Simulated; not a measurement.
GeSe:
```yaml
crystal:
  lattice:
    - [11.01484, 0.00000, 0.00000]
    - [0.00000, 3.79019, 0.00000]
    - [0.00000, 0.00000, 4.58926]
  atoms:
    - { symbol: Ge, position: [0.12544, 0.25000, 0.11773] }
    - { symbol: Ge, position: [0.87456, 0.75000, 0.88227] }
    - { symbol: Ge, position: [0.37456, 0.75000, 0.61773] }
    - { symbol: Ge, position: [0.62544, 0.25000, 0.38227] }
    - { symbol: Se, position: [0.85119, 0.25000, 0.51253] }
    - { symbol: Se, position: [0.14881, 0.75000, 0.48747] }
    - { symbol: Se, position: [0.64881, 0.75000, 0.01253] }
    - { symbol: Se, position: [0.35119, 0.25000, 0.98747] }
```

Relaxed with r²SCAN+D4. Plane-wave PAW r²SCAN+D4 gives a gap of 1.07 eV.

### Question
What gap does HSE06 give on the same cell (PAW)?

### Answer
1.38 eV, 0.31 eV more. The hybrid was solved on a coarser mesh and at special points; the gap given is the minimum over both.

| k | v1 r²SCAN+D4 | c1 r²SCAN+D4 | v1 HSE06 | c1 HSE06 |
|---|---|---|---|---|
| Γ | 0.00 | 1.07 | 0.00 | 1.38 |
| X | -0.45 | 2.38 | -0.49 | 2.76 |
| Z | -0.39 | 1.64 | [?] | [?] |
| U | -0.45 | 1.68 | -0.44 | 1.97 |
| Y | -1.34 | 1.35 | [?] | [?] |
| S | -1.73 | 1.75 | -1.83 | 2.02 |
| T | -1.50 | 3.14 | [?] | [?] |
| R | -1.49 | 2.87 | [?] | [?] |

### Question
Top valence (v1) and lowest conduction level (c1) in eV from each method's valence maximum (which need not be a listed point): supply the withheld HSE06 values.

### Answer

- T, v1 HSE06: -1.63
- T, c1 HSE06: 3.54
- Y, v1 HSE06: -1.41
- Y, c1 HSE06: 1.62
- Z, v1 HSE06: -0.38
- Z, c1 HSE06: 1.93
- R, v1 HSE06: -1.60
- R, c1 HSE06: 3.19

Cost on shared cores: the r²SCAN+D4 run (SCF on a 3×7×6 mesh, then bands and DOS) very roughly 5 core-minutes, the HSE06 run (SCF on 2×4×4, then a few points) roughly 7 core-minutes; the tasks are unlike.

Space group Pnma. The r²SCAN+D4 relaxation kept the symmetry of its start. Scalar-relativistic: spin–orbit coupling is off unless named, which matters more the heavier the elements.

Potentials: the earlier of the program's two PAW sets. The files were generated under PBE; for other functionals the program regenerates the frozen cores, and for LDA and PBEsol the local potential too.
